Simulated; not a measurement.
The pitch of a micro-beam scales with √(E/ρ), and the ratio of shear to bulk modulus hints at brittleness.

The yardstick is diamond. A doubly clamped beam 5 μm long and 100 nm thick, first flexural mode, no residual stress.

Methods, by column: K, G: r²SCAN, elastic tensor, Hill average; density, volume per atom: r²SCAN, relaxed cell.

Started from generated or typed cells, with no claim that the phase is known: Al2O3 (bixbyite). Runs started from generated or typed cells of the structure named: diamond. No claim is made that these are known or stable phases: Mg2ZnO3 (P-3m1, hP6). Of the phases: diamond is metastable against graphite at zero pressure. Over 15 meV/atom above the lowest phase of their formula at hand: polar orthorhombic HfO2 (21 meV/atom, r²SCAN), Al2O3 (bixbyite) (40 meV/atom, r²SCAN). Spin–orbit coupling is left out unless named.

```csv
crystal,K (GPa),G (GPa),density (g/cm³),V (Å³/atom)
LiTaO3 (R3c),134,92.9,7.45,10.51
Mo3Si (Pm-3n),265,141,9.01,14.55
"Mg2ZnO3 (P-3m1, hP6)",175,104,4.75,9.44
"diamond, reference",451,549,3.54,5.64
polar orthorhombic HfO2 (Pca2₁),223,119,10.47,11.13
Al2O3 (bixbyite),235,142,3.86,8.77
```

The figures follow from the printed values by these rules: Pugh ratio k = G/K (over about 0.57 points to brittle, under it to ductile behaviour); E = 9KG/(3K + G); bar speed = √(E/ρ); f = 1.028 √(E/ρ) t/L², in MHz for km/s, nm and μm.

**Question.** Compute G/K, E, bar speed and beam frequency for Al2O3 (bixbyite), showing the steps.

**Answer.** 
k = 142/235 = 0.60; E = 9 × 235 × 142/(3 × 235 + 142) = 354.6 GPa; bar speed: √(354.6/3.86) = 9.58 km/s; f = 1.028 × 9.58 × 100/5² = 39.4 MHz.

**Question.** Rank all rows by beam frequency, highest first.

**Answer.** The same steps for every row:

| crystal | k = G/K | E (GPa) | bar speed (km/s) | beam frequency (MHz) |
|---|---|---|---|---|
| LiTaO3 (R3c) | 0.69 | 226.4 | 5.51 | 22.7 |
| Mo3Si (Pm-3n) | 0.53 | 359.3 | 6.31 | 25.9 |
| Mg2ZnO3 (P-3m1, hP6) | 0.59 | 260 | 7.40 | 30.4 |
| diamond, reference | 1.22 | 1172 | 18.20 | 74.8 |
| polar orthorhombic HfO2 (Pca2₁) | 0.53 | 303.1 | 5.38 | 22.1 |
| Al2O3 (bixbyite) | 0.60 | 354.6 | 9.58 | 39.4 |

In order of beam frequency, highest first: diamond (74.8 ± 1.5), Al2O3 (bixbyite) (39.4 ± 0.86), Mg2ZnO3 (P-3m1, hP6) (30.4 ± 0.67), Mo3Si (25.9 ± 0.57), LiTaO3 (22.7 ± 0.49) ≈ polar orthorhombic HfO2 (22.1 ± 0.49). The ± follows from allowances picked for this note (K 5 %, G 5 %, density 1 %), carried to first order and added in quadrature; ≈ joins neighbours closer than their two ± added in quadrature. On this figure 0 of 5 candidates do clearly better than the reference.

**Question.** How does K go with volume per atom in this set, and what is the usual reason?

**Answer.** The usual expectation is that K falls with volume per atom (bulk modulus is bond energy per volume, so short bonds count steeply). These rows show no such trend (rank correlation −0.26 over 6 rows); without Mo3Si it is −0.70.

Polycrystal averages of solids that hold B, C, N, O or Si, with a universal anisotropy index under 0.8. Film stress and anchors shift real frequencies, and Pugh's ratio is a rule of thumb. Where several phases of a formula are at hand, those over 0.1 eV/atom above the lowest were not drawn (by r²SCAN where it compared them, else by the largest value; a layered or molecular lowest phase counts only with a dispersion term); other phases could lie lower still. Each row is the phase named, which need not be the stable one under ambient conditions. The rows are a sample and no shortlist: familiar crystals first, some related and some not, whatever their agreement with measurement; tables with many equal figures were not kept. Limits of the draw: G over 60 GPa and over half of K, three elements at most and B, C, N, O or Si among them, no carbonates, anisotropy index under 0.8; for moduli and speeds, an anisotropy index under 2.5, no layered crystals; no unfamiliar magnets, and cubic perovskites only if shown or known to be stable. As a rule kept out of such tables: 4f compounds, open-shell compounds run without a Hubbard term, cells found unstable in the tests at hand, cells close to a higher symmetry, and runs set to a pressure or over 12 % in volume from the crystal's fullest run.
